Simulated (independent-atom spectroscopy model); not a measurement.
**SmSI: ion backscattering**

Material: SmSI, density 5.275 g/cm³ (from a cell in the Crystallography Open Database). Calculated for a thin film: kinematic factor at the mean atomic weight, Rutherford cross section in the laboratory frame with L'Ecuyer screening, area = atoms × cross section. Energy loss, isotope splitting and nuclear resonances are left out, resolution is ideal, and atoms about as light as the ion give no peak.

Conditions: 1.5 MeV ⁴He ions, scattering angle 120°.

```csv
energy (keV),assignment,relative intensity,kinematic factor,cross section (b/sr)
1029,S,6.6,0.6861,1.03
1365,I,73.3,0.9097,11.3
1385,Sm,100.0,0.9232,15.5
```

Question: How do the shares of the listed intensity compare with the atomic fractions?

Answer: Sm: 55.6 % of the intensity, 33.3 % of the atoms; I: 40.7 % of the intensity, 33.3 % of the atoms; S: 3.7 % of the intensity, 33.3 % of the atoms. The Rutherford cross section grows roughly as Z².
